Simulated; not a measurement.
Ti2N (anti-rutile, P4_2/mnm) is relaxed with DFT-r²SCAN with PAW potentials. What lattice parameters of the conventional cell result?

a = 4.935 Å, c = 3.023 Å.

Give the free coordinates with the occupied sites.

In one choice of origin and axes:

```json
[
 {"atom": "Ti", "site": "4f", "symmetry": "m.2m", "x": "0.2970", "y": "0.2970", "z": "0.0000"},
 {"atom": "N", "site": "2a", "symmetry": "m.mm", "x": "0.0000", "y": "0.0000", "z": "0.0000"}
]
```

Is it a metal or does it have a gap at this level?

No gap at this level.

The first step of the workflow began from a Materials Project structure, measured or hypothetical; the Crystallography Open Database files this formula in space group No. 136, but the cells were not matched. Whether it is the stable phase at ambient conditions was not checked. The cell was relaxed with r²SCAN under the symmetry of its start; whether a distortion lowers the energy is not shown. No spin polarisation was allowed.

Potentials: the later of the program's two PAW sets.
